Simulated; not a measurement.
Co2WS4:
```yaml
crystal:
  lattice:
    - [5.36398, 0.00000, 0.00000]
    - [0.00000, 5.36398, 0.00000]
    - [0.00000, 0.00000, 31.00000]
  atoms:
    - { symbol: W, position: [0.00000, 0.00000, 0.50000] }
    - { symbol: Co, position: [0.00000, 0.50000, 0.50000] }
    - { symbol: Co, position: [0.50000, 0.00000, 0.50000] }
    - { symbol: S, position: [0.74766, 0.25234, 0.53863] }
    - { symbol: S, position: [0.25234, 0.74766, 0.53863] }
    - { symbol: S, position: [0.25234, 0.25234, 0.46137] }
    - { symbol: S, position: [0.74766, 0.74766, 0.46137] }
```
The run is spin-polarised.
The layer is periodic in x and y and isolated along z.

Relaxed with PBE.

Q: All from PBE in a plane-wave PAW code, unless another level is named. Give the net moment.

A: 0.00 μB per atom.

Q: And the magnetic order?

A: antiferromagnetic.

Space group P-42m (Cu2WS4-type). The layer was typed in or built on a layer type; whether it exists free-standing was not checked. The cell was relaxed with PBE under the symmetry of its start, as lowered by the spin order; its stability against distortions is not shown here. Magnetic state: antiferromagnetic, chosen from 3 collinear starts compared on coarse meshes (ties went to the first, and starts can fall back to one state), not a proven ground state. The program gave a warning on the electronic state, which may not be the lowest. No Hubbard U is applied. Spin–orbit coupling is left out wherever it is not named.

Potentials: the later of the program's two PAW sets.
